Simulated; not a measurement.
Phonons of hypothetical ZnIn2O4 (space group I-4) at Γ, N = (0.5, 0.0, 0.0), X = (0.5, 0.5, 0.0), M = (0.5, 0.5, 0.5).

hypothetical ZnIn₂O₄ (space group I-4)

```
CELL_PARAMETERS angstrom
     -2.34743     2.34743     5.01347
      2.34743    -2.34743     5.01347
      2.34743     2.34743    -5.01347
ATOMIC_POSITIONS crystal
  In 0.50000 0.50000 0.00000
  In 0.25000 0.75000 0.50000
  Zn 0.00000 0.00000 0.00000
  O  0.33506 0.85336 0.96237
  O  0.89099 0.37269 0.03763
  O  0.14664 0.10901 0.48170
  O  0.62731 0.66494 0.51830
```

Calculation: PBEsol (plane waves to 420 eV, PAW, scalar-relativistic). Harmonic phonons by density-functional perturbation theory on a 8×8×8 k mesh, in cm⁻¹; i marks imaginary ones, q is in fractions of the reciprocal vectors of the cell shown, and the three acoustic modes at Γ are left out. The non-analytic (LO-TO) term is not included, so polar modes at Γ have their transverse values. ZnIn2O4 was placed on the given prototype; in this space group it isn't among the measured cells at hand, so it is a hypothetical phase, unless it forms under other conditions. ZnIn2O4 was relaxed with its symmetry unable to fall.

```csv
q,wavenumbers (cm⁻¹)
Γ,"103 (×2), 117, 145 (×2), 206, 283 (×2), 286, 315, 460 (×2), 508, 534, 543 (×2), 546, 603"
"N = (0.5, 0.0, 0.0)","32, 69, 95, 108, 110, 123, 136, 157, 201, 263, 284, 297, 318, 481, 485, 498, 533, 546, 561, 590, 602"
"X = (0.5, 0.5, 0.0)","22, 46, 51, 78, 104, 116, 119, 183, 221, 267, 283, 301, 322, 459, 468, 477, 524, 554, 564, 588, 597"
"M = (0.5, 0.5, 0.5)","61 (×2), 83 (×2), 102, 133, 138 (×2), 165, 284, 289 (×2), 344, 471 (×2), 494, 536 (×2), 547, 613, 623"
```

Highest mode: 623 cm⁻¹ at M = (0.5, 0.5, 0.5).
